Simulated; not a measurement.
MoCl5 on a (111) slab of Ge (Fd-3m (No. 227)), 4 planes, outer planes Ge (top) and Ge (bottom), its top face closed with H, its bottom face closed with H, 1 a cell of 56.3 Å², relaxed and still whole (its atoms last):

```
CELL_PARAMETERS angstrom
8.06015 0.00000 0.00000
-4.03007 6.98029 0.00000
0.00000 0.00000 28.82088
ATOMIC_POSITIONS crystal
Ge 0.66667 0.33333 0.33066
Ge 0.66667 0.83333 0.33066
Ge 0.16667 0.33333 0.33066
Ge 0.16667 0.83333 0.33066
Ge 0.50000 0.50000 0.35921
Ge 0.50000 0.00000 0.35921
Ge 0.00000 0.50000 0.35921
Ge 0.00000 0.00000 0.35921
Ge 0.00106 0.50081 0.44439
Ge 0.00131 0.00038 0.44434
Ge 0.49980 0.50009 0.44411
Ge 0.50078 0.00058 0.44352
Ge 0.83285 0.66658 0.47201
Ge 0.83312 0.16639 0.47161
Ge 0.33523 0.66884 0.47184
Ge 0.33534 0.16687 0.47188
H 0.66739 0.33423 0.27670
H 0.66749 0.83345 0.27670
H 0.16620 0.33318 0.27671
H 0.16592 0.83288 0.27670
H 0.82977 0.66558 0.52571
H 0.82657 0.16249 0.52523
H 0.33948 0.67373 0.52542
H 0.33912 0.16613 0.52546
Mo 0.07955 0.29245 0.62217
Cl 0.02564 0.01590 0.58850
Cl 0.02044 0.50864 0.58688
Cl 0.19979 0.35742 0.69368
Cl 0.38849 0.44689 0.58942
Cl 0.76572 0.13377 0.64846
```

These are results of DFT PBE+D3(BJ), scalar-relativistic, plane waves, PAW, not measurements. Settings: cutoff 420 eV, Γ-centred mesh 3×3×1 on the computed 30-atom cell, Gaussian smearing of 0.10 eV; collinear spin. The cell repeats along c with a dipole correction in the vacuum.

It binds with 0.76 eV a molecule against the clean slab and the free molecule (no zero-point or thermal terms); its shortest contact is Cl–H 2.76 Å. Take first-order desorption with no barrier to adsorption, no reaction on the face and an assumed prefactor of 10^13 s⁻¹.

Q: How long does a molecule stay at 400 K?

A: τ = ν⁻¹·exp(E/k_BT) with k_BT = 0.0345 eV: E/k_BT = 22.0, so τ ≈ 4×10^-4 s. At about one hit a site a second (10⁻⁶ mbar) the coverage is near τ × 1 s⁻¹, so a layer needs roughly 3×10^-3 mbar.

Q: Where does its peak lie in a desorption experiment heated at 5 K/s?

A: The peak obeys E/(k_B·T_p²) = (ν/β)·exp(−E/k_BT_p). Solving gives T_p ≈ 289 K (E/k_BT_p = 30.6). An error of 0.1 eV in E moves it by about 38 K, and larger molecules have larger prefactors, which lowers it.

Q: Is this physisorption or chemisorption?

A: The tightest contact, Mo–Ge 4.67 Å, is 1.70 times the sum of covalent radii, and deformation and lateral interaction add up to -0.06 eV; about 0.16 e cross the plane between them. This is physisorption.

The molecule may also break up before it leaves, which wasn't tried.

Wall times, where recorded: PBE+D3(BJ) cell relaxation (2 atoms), 4.9 s on 4 threads; PBE+D3(BJ) single point (3 runs, 6 to 30 atoms), 15 to 99 s each on 8 threads; PBE+D3(BJ) relaxation (4 runs, 6 to 30 atoms), 21 s to 36 min each on 4 to 8 threads. They ran on various Arm Neoverse and Intel Xeon processors. Launch command of the longest: `dft run input.yaml --threads 8 --pin off --max-ram 20480MiB --backend cpu --events-out ev --progress --plain --runs-dir out`. This isn't a like-for-like benchmark. The hosts were shared, and the program was a development build.
